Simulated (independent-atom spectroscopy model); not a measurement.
## Lu₂Mo₂C₃: microprobe k-ratios

Material: Lu₂Mo₂C₃, density 9.773 g/cm³ (from a DFT-relaxed cell). Simulated microprobe data: single-scattering Monte Carlo (8000 tracks, Dirac elastic cross sections, Joy-Luo stopping), k-ratios against notional pure-element standards, absorption on the way out, no fluorescence or Coster-Kronig feeding. H to Be give no line. Absorption of lines under 1 keV comes from tables that are poor there, so their k-ratios are uncertain by tens of per cent; lines near an edge of the matrix are ill-defined too.

Input settings:

```yaml
task: "epma"
elements: ["Lu", "Mo", "C"]
counts: [2, 2, 3]
density: 9.773   # g/cm^3
beam_energy: 25.0   # keV
take_off_angle: 40   # deg
```

Beam 25 keV at normal incidence, take-off angle 40°.

| line | mass share (%) | k-ratio | k / mass fraction | escaping fraction | mean depth (nm) |
| --- | --- | --- | --- | --- | --- |
| Lu Lα | 60.6 | 0.569 | 0.94 | 0.92 | 330 |
| Mo Lα | 33.2 | 0.186 | 0.56 | 0.37 | 410 |
| C Kα | 6.2 | 0.0184 | 0.30 | 0.04 | 460 |

Run: 1.1 s of CPU time on 1 thread of Intel(R) Xeon(R) Processor @ 2.60GHz (shared host), peak memory 0.87 GiB. The time includes the standards where they had not yet been cached.
